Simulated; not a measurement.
AlB$_{2}$ in space group P6/mmm (No. 191; Al on 1a, B on 2d) under volume change, DFT-PBEsol with PAW potentials, shape and atoms relaxed at each volume.

| V (Å³/atom) | E − E(relaxed) (meV/atom) | P (GPa) |
|---|---|---|
| 7.704 | 46.0 | 20.84 |
| 7.958 | 19.4 | 12.92 |
| 8.212 | 4.5 | 5.95 |
| 8.466 | 0.0 | 0.00 |
| 8.720 | … | … |
| 8.974 | … | … |
| 9.228 | 33.9 | -13.28 |

Problem. Fill in the missing entries.

Solution. 
- 8.974, E − E(relaxed) (meV/atom): 15.8
- 8.974, P (GPa): -9.47
- 8.720, E − E(relaxed) (meV/atom): 4.1
- 8.720, P (GPa): -5.11

Problem. What does a third-order Birch–Murnaghan fit give for V₀, B₀ and B′?

Solution. V₀ = 8.47 Å³/atom, B₀ = 183 GPa, B′ = 4.0.

The PBEsol relaxation kept the symmetry of its start.

Potentials: the earlier of the program's two PAW sets. The files were generated under PBE; for other functionals the program regenerates the frozen cores, and for LDA and PBEsol the local potential too.
